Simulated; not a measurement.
In₂Pt:
```xyz
6
Lattice="0.0000 3.9725 3.9725 3.9725 0.0000 3.9725 3.9725 3.9725 0.0000" Properties=species:S:1:pos:R:3 pbc="T T T"
In     4.9656     4.9656     4.9656
In     4.9656     2.9794     2.9794
In     2.9794     4.9656     2.9794
In     2.9794     2.9794     4.9656
Pt     1.9862     1.9862     1.9862
Pt     0.0000     0.0000     0.0000
```

Relaxed with PBEsol. Special points in fractions of this cell's reciprocal vectors: Γ (0.000, 0.000, 0.000); X (0.500, 0.000, 0.500); U (0.625, 0.250, 0.625); K (0.375, 0.375, 0.750); L (0.500, 0.500, 0.500); W (0.500, 0.250, 0.750).

List the band energies nearest the Fermi level at these points for plane-wave PAW PBEsol.

In eV from the Fermi level; about four levels below and three above (degenerate sets whole), none deeper than 8.9 eV; points with the same levels are listed once.

```json
[
 {"k": "Γ", "below": "-1.10 -0.61 -0.61 -0.61", "above": "0.27 0.27 0.27"},
 {"k": "X", "below": "-1.66 -1.66 -1.10 -1.10", "above": "2.84 2.84 3.80 3.80"},
 {"k": "U", "below": "-1.68 -1.56 -1.04 -0.12", "above": "0.98 1.73 2.27"},
 {"k": "L", "below": "-0.74 -0.74 -0.31 -0.31", "above": "0.33 1.94 3.32"},
 {"k": "W", "below": "-1.77 -1.77 -0.30 -0.30", "above": "0.33 0.33 3.56 3.56"}
]
```

Space group Fd-3m (cubic Laves (MgCu2 type)). A made-up cell: these elements were put on the sites of a structure type; neither database checked (COD, Materials Project) lists it. COD files the formula under space group No. 225, so this cell is another polymorph or a model. Whether it is the stable phase at ambient conditions was not checked. The PBEsol relaxation kept the symmetry of its start; whether a distortion lowers the energy is not shown. No spin polarisation was allowed. Scalar-relativistic: spin–orbit coupling is off unless named, which matters more the heavier the elements.

Potentials: the earlier of the program's two PAW sets. The files were generated under PBE; for other functionals the program regenerates the frozen cores, and for LDA and PBEsol the local potential too.
